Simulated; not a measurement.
GeI$_{2}$ (CdI2 type, P-3m1) at seven volumes, the unnamed program at the LDA level (PAW), shape and atoms relaxed at each. One row is withheld.

```
V (Å³/atom)  P (GPa)  gap on the k-mesh (eV)
-----------  -------  ----------------------
30.020             ?                       ?
31.010          1.60                    1.58
32.000          0.70                    1.65
32.989          0.00                    1.73
33.979         -0.52                    1.80
34.969         -0.82                    1.83
35.958         -0.99                    1.84
```

Task: Fit the shown pressures and predict the withheld one.

Result: P = (3/2)B₀(x^(7/2) − x^(5/2))[1 + (3/4)(B′ − 4)(x − 1)] with x = (V₀/V)^(2/3). Least squares on the six rows gives V₀ = 32.970 Å³/atom, B₀ = 19.2 GPa, B′ = 10.74. At V = 30.020, x = 1.0645 and P = 2.88 GPa. The run itself gave 2.76 GPa.

Task: Do the same for the gap.

Result: A parabola in y = ln(V/V₀) gives E_g = 1.73 + (2.1)y + (-9)y² eV; at y = -0.0937 that is 1.46 eV. The run gave 1.50 eV, so the parabola falls too fast outside the range it was fitted on. The shown gaps change almost linearly under compression and level off on expansion, which a single parabola follows only roughly.

The workflow started from an entry of the Crystallography Open Database (COD), which files this formula under 2 space groups. Its standing as an ambient phase is unchecked. The LDA relaxation kept the symmetry of its start; its stability against distortions is not shown here. A crystal of weakly bound layers computed without a dispersion correction: the cell and the soft elastic constants depend strongly on that. Spin–orbit coupling is left out wherever it is not named.

Potentials: the later of the program's two PAW sets.
